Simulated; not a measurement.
Co:
```cif
data_Co2
_chemical_formula_sum 'Co2'
_space_group_name_H-M_alt 'P 1'
_space_group_IT_number 1
_cell_length_a 2.45611
_cell_length_b 2.45611
_cell_length_c 3.96819
_cell_angle_alpha 90.000
_cell_angle_beta 90.000
_cell_angle_gamma 120.000
loop_
_space_group_symop_operation_xyz
  'x, y, z'
loop_
_atom_site_label
_atom_site_type_symbol
_atom_site_fract_x
_atom_site_fract_y
_atom_site_fract_z
_atom_site_occupancy
Co1 Co 0.66667 0.33333 0.25000 1
Co2 Co 0.33333 0.66667 0.75000 1
```
The run started spin-polarised and ended ferromagnetic.

Relaxed with PBEsol.

Task: Which orbitals make up the states near the Fermi level in PBEsol (plane waves, PAW)?

Result: Within 0.5 eV of the Fermi level: Co 3d 92 %. Projections are on Löwdin-orthogonalised atomic valence shells; empty p or d shells of many metals are not among them.

Task: Tabulate the density of states.

Result: States/eV per cell of 2 atoms, in 0.25 eV bins, energy from the Fermi level.

```csv
E (eV),total,Co 3d,Co 4s
-7.85,0.17,0.00,0.16
-7.60,0.19,0.01,0.18
-7.35,0.21,0.01,0.19
-7.10,0.23,0.01,0.21
-6.85,0.26,0.02,0.23
-6.60,0.29,0.03,0.25
-6.35,0.33,0.04,0.27
-6.10,0.37,0.06,0.30
-5.85,0.44,0.10,0.33
-5.60,0.57,0.19,0.37
-5.35,1.07,0.61,0.44
-5.10,1.27,0.82,0.44
-4.85,1.67,1.23,0.42
-4.60,2.14,1.72,0.39
-4.35,2.25,1.84,0.37
-4.10,2.30,1.94,0.31
-3.85,2.56,2.25,0.25
-3.60,3.14,2.82,0.23
-3.35,2.93,2.66,0.17
-3.10,2.44,2.26,0.09
-2.85,3.97,3.74,0.11
-2.60,4.04,3.78,0.12
-2.35,4.91,4.57,0.15
-2.10,3.82,3.56,0.13
-1.85,2.62,2.46,0.07
-1.60,3.20,3.03,0.08
-1.35,3.90,3.71,0.08
-1.10,4.10,3.90,0.09
-0.85,5.18,4.96,0.11
-0.60,6.62,6.41,0.11
-0.35,2.72,2.55,0.10
-0.10,1.69,1.53,0.10
0.15,1.64,1.48,0.10
0.40,1.63,1.47,0.11
0.65,1.81,1.62,0.12
0.90,2.50,2.30,0.13
1.15,3.74,3.52,0.15
1.40,2.82,2.57,0.17
1.65,0.72,0.46,0.17
1.90,0.66,0.38,0.18
2.15,0.63,0.33,0.18
2.40,0.60,0.28,0.18
2.65,0.57,0.24,0.18
2.90,0.53,0.20,0.17
3.15,0.51,0.17,0.16
3.40,0.49,0.15,0.16
3.65,0.49,0.14,0.16
3.90,0.47,0.12,0.15
4.15,0.46,0.11,0.14
4.40,0.44,0.10,0.13
4.65,0.44,0.09,0.13
```

Space group P6_3/mmc (hcp (Mg type)). The PBEsol relaxation kept the symmetry of its start. Spin order of the final state: ferromagnetic, chosen from 5 collinear starts compared on coarse meshes (ties went to the first, and starts can fall back to one state), not a proven ground state. Textbook magnetic order: ferromagnetic.

Potentials: the later of the program's two PAW sets.
